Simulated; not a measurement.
A run. Input:

Input:
```yaml
crystal:
  lattice:
    - [5.2843911104, 0.0, 0.0]
    - [0.0, 5.2843911104, 0.0]
    - [0.0, 0.0, 5.2843911104]
  atoms:
    - { symbol: Ag, position: [0.0, 0.0, 0.0] }
    - { symbol: Ag, position: [0.5, 0.5, 0.5] }
    - { symbol: Ag, position: [0.25, 0.0, 0.5] }
    - { symbol: Ag, position: [0.75, 0.0, 0.5] }
    - { symbol: Ag, position: [0.5, 0.25, 0.0] }
    - { symbol: Ag, position: [0.5, 0.75, 0.0] }
    - { symbol: Ag, position: [0.0, 0.5, 0.25] }
    - { symbol: Ag, position: [0.0, 0.5, 0.75] }
kpoints:
  mp_grid: { grid: [8, 8, 8] }
basis: { xc_grid: 2 }
hamiltonian:
  xc: pbe
  pseudopotentials: { paw: { folder: ./paw }, kind: paw }
scf:
  occupations: { method: gaussian, width: 0.1 }
relax:
  f_tol: 0.01
  max_steps: 60
  cell: { stress_tol: 0.015 }
output: { eigenvalues: true }
```

Output (shortened):

```
Pseudopotential: Ag, paw, valence charge 19
Functional definition: PBE
Crystal: 8 atoms, lattice volume = 147.566 Å³
Basis set: ecut = 420 eV, 2897 PW (Γ), exchange–correlation on 72×72×72 points (8 copies of the dense FFT grid, shifted against one another)
Bands: 92, of which v1, the nominal top of the filled ones, is band 76 counted from 1 (75 counted from 0)
Symmetry: 48 space group operations
Space group: Pm-3n (ITA 223), of the structure as read, at distance tolerance 5.3e-5 Å
k-points: 35 of 512
SCF iter   1: F=—  HF=-60725.855016 eV  |F-HF|=—  |Δ(HF+E_count)|=         —  Δρ=6.25e-2  dr2=6.37e0  ethr=3.10e-3  ⟨swp⟩=4.9  Hψ=9791  notcnv=0  defer=112
preconditioner: auto → Kerker (q_TF=auto, 2.742 Å⁻¹)
SCF iter   2: F=—  HF=-60724.368701 eV  |F-HF|=—  |Δ(HF+E_count)|=    1.49e0  Δρ=2.15e-2  dr2=7.70e-1  ethr=3.10e-3  ⟨swp⟩=2.2  Hψ=5139  notcnv=0  defer=305
SCF iter   3: F=—  HF=-60724.182482 eV  |F-HF|=—  |Δ(HF+E_count)|=   1.86e-1  Δρ=8.82e-3  dr2=9.95e-2  ethr=5.06e-4  ⟨swp⟩=2.1  Hψ=3615  notcnv=0  defer=305
SCF iter   4: F=—  HF=-60724.183088 eV  |F-HF|=—  |Δ(HF+E_count)|=   6.07e-4  Δρ=2.26e-3  dr2=3.72e-3  ethr=6.54e-5  ⟨swp⟩=2.5  Hψ=4775  notcnv=0  defer=305
SCF iter   5: F=—  HF=-60724.184741 eV  |F-HF|=—  |Δ(HF+E_count)|=   1.65e-3  Δρ=3.76e-4  dr2=2.13e-4  ethr=2.45e-6  ⟨swp⟩=2.0  Hψ=4476  notcnv=0  defer=305
SCF iter   6: F=—  HF=-60724.184792 eV  |F-HF|=—  |Δ(HF+E_count)|=   5.07e-5  Δρ=1.73e-4  dr2=3.58e-5  ethr=1.40e-7  ⟨swp⟩=2.0  Hψ=5169  notcnv=0  defer=305
SCF iter   7: F=—  HF=-60724.184575 eV  |F-HF|=—  |Δ(HF+E_count)|=   2.17e-4  Δρ=4.38e-5  dr2=3.17e-6  ethr=2.35e-8  ⟨swp⟩=2.0  Hψ=5329  notcnv=0  defer=305
SCF iter   8: F=—  HF=-60724.184575 eV  |F-HF|=—  |Δ(HF+E_count)|=   1.80e-7  Δρ=1.13e-5  dr2=1.75e-7  ethr=2.08e-9  ⟨swp⟩=2.4  Hψ=5189  notcnv=0  defer=305
SCF iter   9: F=-60724.184575 eV  HF=-60724.184575 eV  |F-HF|=1.96e-9  |Δ(HF+E_count)|=   2.13e-8  Δρ=2.31e-6  dr2=7.43e-9  ethr=6.58e-11  ⟨swp⟩=9.4  Hψ=14600  notcnv=0
SCF 1 converged in 9 iterations: F = -60724.184575 eV  dr2 = 7.43e-9
relax step   1: F+E_penalty+E_count = -60724.18457534 eV  Δ(F+E_penalty+E_count) = +0.000e0 eV  max|allowed force component| = 1.120e-17 eV/Å  Δτ_max = 0.0000 Å  P = -0.006 GPa  Ω = 147.566 Å³  (9 SCF iters, dr2 threshold 1.00e-7 eV, accepted)
Crystal: 8 atoms, lattice volume = 147.566 Å³
iter 1 solved again at ethr=6.61e-9 eV; its pass at ethr=3.10e-3 eV (dr2=1.00e-5 eV) is discarded
SCF iter   1: F=—  HF=-60724.184763 eV  |F-HF|=—  |Δ(HF+E_count)|=         —  Δρ=2.32e-6  dr2=6.09e-9  ethr=6.61e-9  ⟨swp⟩=3.5  Hψ=18468  notcnv=0
preconditioner: auto → Kerker (q_TF=auto, 2.742 Å⁻¹)
SCF iter   2: F=—  HF=-60724.184575 eV  |F-HF|=—  |Δ(HF+E_count)|=   1.88e-4  Δρ=1.63e-6  dr2=3.44e-9  ethr=4.00e-12  ⟨swp⟩=2.7  Hψ=6027  notcnv=0
SCF iter   3: F=—  HF=-60724.184575 eV  |F-HF|=—  |Δ(HF+E_count)|=  4.15e-10  Δρ=9.60e-7  dr2=9.99e-10  ethr=2.26e-12  ⟨swp⟩=2.0  Hψ=5245  notcnv=0
SCF iter   4: F=—  HF=-60724.184575 eV  |F-HF|=—  |Δ(HF+E_count)|=  2.04e-10  Δρ=3.67e-7  dr2=1.76e-10  ethr=1.00e-12  ⟨swp⟩=2.2  Hψ=5575  notcnv=0
SCF iter   5: F=—  HF=-60724.184575 eV  |F-HF|=—  |Δ(HF+E_count)|=  1.46e-11  Δρ=1.15e-7  dr2=1.01e-11  ethr=1.00e-12  ⟨swp⟩=1.0  Hψ=3220  notcnv=0
SCF iter   6: F=-60724.184575 eV  HF=-60724.184575 eV  |F-HF|=1.46e-11  |Δ(HF+E_count)|=  1.46e-11  Δρ=4.47e-8  dr2=1.41e-12  ethr=1.00e-12  ⟨swp⟩=5.1  Hψ=10659  notcnv=0
SCF 2 converged in 6 iterations: F = -60724.184575 eV  dr2 = 1.41e-12
relax step   2: F+E_penalty+E_count = -60724.18457534 eV  Δ(F+E_penalty+E_count) = -2.532e-9 eV  max|allowed force component| = 9.469e-18 eV/Å  Δτ_max = 0.0000 Å  P = -0.006 GPa  Ω = 147.566 Å³  stress off target by 6.34e-3 GPa  SCF on the basis re-selected …
basis re-selected at this cell: Δ(F+E_penalty+E_count) = -2.532e-9 eV, ΔP = +0.000 GPa vs the last step
the relaxation is at rest under the 48 symmetry operations that the run kept from its start: a minimum is not shown …
SCF converged after 6 iterations
Stability not checked: this state was not tested for a lower state beside it, because too few of the mixer's solves of this state at the end of the SCF gave a …
Free energy (F): -60724.184575 eV
Harris-Foulkes:  -60724.184575 eV  (|F-HF|=1.46e-11)
Internal energy: -60724.169197 eV  (E = F + TS)
E sigma→0 (E₀):  -60724.176886 eV
Entropy (-TS):   -0.015378 eV (-1.922 meV/atom)
Fermi energy:    15.631221 eV
--- Per-component energies (eV) ---
  E_band       = -2117.076423
  E_kinetic    = 3739.365011
  E_local      = -17750.794414  (includes V_loc(G=0)·N_el)
  E_nonlocal   = 255.035326
  E_hartree    = 8625.240622
  E_xc         = -1269.704086
  E_vxc        = -1606.726170  (∫ρ·V_xc dr)
  E_paw        = -31645.211139  (= ΣΔE_a)
  E_vpaw       = -4004.440403  (= ΣTr[D̂ρ^β])
  E_aug_tail   = 0.003084  (compensation charges beyond the density's cutoff)
  E_ewald      = -22678.103602
  E_smearing   = -0.015378  (= −TS)
  E_closure    =  0.000000  (closes the sum)
  Σ components = -60724.184575   (vs F -60724.184575, Δ=0.00e0)
  [band-id]    e_kinetic+e_local+e_nonlocal+2·e_hartree+e_vxc+e_vpaw+e_augmentation_tail = -2117.076322   (vs E_band -2117.076423, Δ=1.02e-4)
--- Forces (eV/Å), atoms counted from 1 ---
  atom   1  Ag     0.00000000     0.00000000     0.00000000
  atom   2  Ag     0.00000000     0.00000000     0.00000000
  atom   3  Ag     0.00000000     0.00000000     0.00000000
  atom   4  Ag     0.00000000     0.00000000     0.00000000
  atom   5  Ag     0.00000000     0.00000000     0.00000000
  atom   6  Ag     0.00000000     0.00000000     0.00000000
  atom   7  Ag     0.00000000     0.00000000     0.00000000
  atom   8  Ag     0.00000000     0.00000000     0.00000000
  max |Σ_I F_I| component: 6.36e-18 eV/Å
--- Stress (GPa, compression-positive) ---
       -0.006335       0.000000       0.000000
        0.000000      -0.006335       0.000000
        0.000000       0.000000      -0.006335
  P = ⅓ Tr σ = -0.0063 GPa (-0.063 kbar)
--- Band table (eV; the first three rows and the last of 35) ---
  k-point 0: bands = ["-76.2313", "-76.2235", "-76.2220", "-76.2220", "-76.2171", "-76.2025", "-76.2025", "-76.2025", "-39.8631", "-39.8631", "-39.8519", "-39.7308", "-39.7308", "-39.7308", "-39.7146", "-39.7146", "-39.7146", "-39.6539", "-39.6539", …
  k-point 1: bands = ["-76.2309", "-76.2235", "-76.2221", "-76.2215", "-76.2172", "-76.2032", "-76.2025", "-76.2025", "-39.8632", "-39.8593", "-39.8476", "-39.7305", "-39.7305", "-39.7275", "-39.7154", "-39.7154", "-39.7121", "-39.6550", "-39.6550", …
  k-point 2: bands = ["-76.2298", "-76.2241", "-76.2219", "-76.2204", "-76.2170", "-76.2053", "-76.2025", "-76.2025", "-39.8634", "-39.8586", "-39.8249", "-39.7298", "-39.7298", "-39.7183", "-39.7170", "-39.7170", "-39.7056", "-39.6626", "-39.6589", …
  k-point 34: bands = ["-76.2235", "-76.2235", "-76.2127", "-76.2127", "-76.2127", "-76.2127", "-76.2127", "-76.2127", "-39.7528", "-39.7528", "-39.7528", "-39.7528", "-39.7528", "-39.7528", "-39.6951", "-39.6951", "-39.6951", "-39.6951", "-39.6951", …
--- Relaxed structure (1 steps of the walk, 1 accepted, 1 SCFs on fresh bases) ---
  F+E_penalty+E_count = -60724.18457534 eV   max|allowed force component| = 9.469e-18 eV/Å   (the final SCF, on the basis selected at the relaxed cell)
  cell:  # Å, volume = 147.5655 Å³
    - [5.2843911104, 0.0, 0.0]
    - [0.0, 5.2843911104, 0.0]
    - [0.0, 0.0, 5.2843911104]
  atoms:
    - { symbol: Ag, position: [0.0, 0.0, 0.0] }
    - { symbol: Ag, position: [0.5, 0.5, 0.5] }
    - { symbol: Ag, position: [0.25, 0.0, 0.5] }
    - { symbol: Ag, position: [0.75, 0.0, 0.5] }
    - { symbol: Ag, position: [0.5, 0.25, 0.0] }
    - { symbol: Ag, position: [0.5, 0.75, 0.0] }
    - { symbol: Ag, position: [0.0, 0.5, 0.25] }
    - { symbol: Ag, position: [0.0, 0.5, 0.75] }
```

Cost: around 50 core-seconds (rough) on shared cores.

The start of the workflow was typed in or built on a structure type; neither database checked (COD, Materials Project) lists it. It is not the phase usual at ambient conditions (space group No. 225). Symmetry was held in the PBE relaxation; whether a distortion lowers the energy is not shown. No spin polarisation was allowed. Spin–orbit coupling is left out wherever it is not named.

Potentials: the earlier of the program's two PAW sets.

The program is a plane-wave DFT code.
